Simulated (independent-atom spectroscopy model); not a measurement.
# X-ray reflectivity of ZrO₂ / Nb₂O₅ / SiC

Simulated: specular X-ray reflectivity by Parratt recursion with Névot-Croce roughness and Henke factors; no beam divergence or background; θ is the grazing angle of incidence, not 2θ. Photon energy 8047.8 eV; layers from the top.

```
layer  density (g/cm³)  thickness (nm)  roughness of its top (nm)
 ZrO₂             5.51            2.69                       0.19
Nb₂O₅             4.54            5.01                       0.74
  SiC             3.21       substrate                       0.93
```

(θ (°), log₁₀ R): (0.100, -0.01), (0.150, -0.02), (0.200, -0.03), (0.250, -0.06), (0.300, -0.52), (0.350, -0.83), (0.400, -1.12), (0.450, -1.41), (0.500, -1.69), (0.550, -1.96), (0.600, -2.19), (0.650, -2.35), (0.700, -2.45), (0.750, -2.52), (0.800, -2.59), (0.850, -2.67), (0.900, -2.77), (0.950, -2.89), (1.000, -3.02), (1.050, -3.15), (1.100, -3.29), (1.150, -3.41), (1.200, -3.51), (1.250, -3.60), (1.300, -3.66), (1.350, -3.72), (1.400, -3.78), (1.450, -3.85), (1.500, -3.92), (1.550, -4.00), (1.600, -4.07), (1.650, -4.14), (1.700, -4.20), (1.750, -4.26), (1.800, -4.30), (1.850, -4.35), (1.900, -4.39), (1.950, -4.43), (2.000, -4.48), (2.050, -4.52)

The reflectivity stays below one half from 0.3° on. Away from its ends the grid shows no minima deeper than 0.02 in log₁₀ R, and log₁₀ R is -4.5 at 2.05°.
